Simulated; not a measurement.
MgSe (zinc blende, F-43m), plane-wave PAW LDA: ε∞ = 4.80, cell volume 50.60 Å³. Infrared-active transverse modes:

```tsv
ω_TO (cm⁻¹)	oscillator strength S_xx (e²/amu)
278.8	0.1888
```

Compute the static dielectric constant.

Each mode adds (4.921e7/V) S/ω²: 2.36. So ε0 = 7.16.

What LO frequency does the Lyddane–Sachs–Teller relation give?

ω_LO = ω_TO √(ε0/ε∞) = 341 cm⁻¹.

The workflow started from a Materials Project entry (that database holds measured and hypothetical structures alike); the Crystallography Open Database copy checked does not list it. COD files the formula under space group No. 225. Its standing as an ambient phase is unchecked. Symmetry was held in the LDA relaxation; whether a distortion lowers the energy is not shown. Spin–orbit coupling is left out wherever it is not named.

Potentials: the later of the program's two PAW sets.
